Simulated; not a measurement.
**Question.** SiOs (CsCl type, Pm-3m) is relaxed with plane-wave PAW LDA. What lattice parameters of the conventional cell result?

**Answer.** a = 2.919 Å.

**Question.** Is it a metal or does it have a gap at this level?

**Answer.** No gap at this level.

The workflow started from a Materials Project entry (that database holds measured and hypothetical structures alike); the Crystallography Open Database copy checked does not list it. COD files the formula under space group No. 198. Whether it is the stable phase at ambient conditions was not checked. The LDA relaxation kept the symmetry of its start; whether a distortion lowers the energy is not shown. No spin polarisation was allowed. Scalar-relativistic: spin–orbit coupling is off unless named, which matters more the heavier the elements.

Potentials: the later of the program's two PAW sets.
